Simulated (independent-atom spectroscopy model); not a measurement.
# CeSiNi₄: electron backscattering and penetration

Material: CeSiNi₄, density 8.243 g/cm³ (from a DFT-relaxed cell). Monte Carlo simulation with 6000 electron tracks, free-atom Dirac elastic cross sections and the Joy-Luo stopping power; no straggling, secondaries or channelling.

Beam tilt 60° from the normal.

```
beam (keV)  backscatter coefficient  mean exit energy / beam energy  depth holding 99 % of tracks (nm)  median deposition depth (nm)  radius holding 90 % of exits (nm)
         2                     0.50                            0.73                                 27                           6.0                                 17
         5                     0.52                            0.76                                110                            26                                 65
        15                     0.54                            0.79                                610                           160                                370
```

Run: 0.52 s of CPU time on 1 thread of Intel(R) Xeon(R) Processor @ 2.60GHz (shared host), peak memory 0.87 GiB.
